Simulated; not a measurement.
SiRu (CsCl type, Pm-3m), a = 2.9140 Å, b = 2.9140 Å, c = 2.9140 Å, α = 90.00°, β = 90.00°, γ = 90.00°.

Relaxed with r²SCAN.

Task: Decompose the optical modes at the zone centre into irreducible representations, and say which are infrared and Raman allowed.

Result: Point group m-3m: Γ_opt = T1u. Infrared: T1u. Raman: none.

Task: Assign frequencies (DFPT, r²SCAN in a plane-wave PAW code).

Result: T1u 237 cm⁻¹.

The workflow started from a Materials Project entry (that database holds measured and hypothetical structures alike); the Crystallography Open Database copy checked does not list it. Its standing as an ambient phase is unchecked. The cell was relaxed with r²SCAN under the symmetry of its start; of distortions, only those at the zone centre were tested. No spin polarisation was allowed. As this level gives no gap, phonon frequencies hold no LO–TO term and depend on the k-mesh and smearing (Fermi–Dirac, 0.1 eV here).

Potentials: the earlier of the program's two PAW sets.
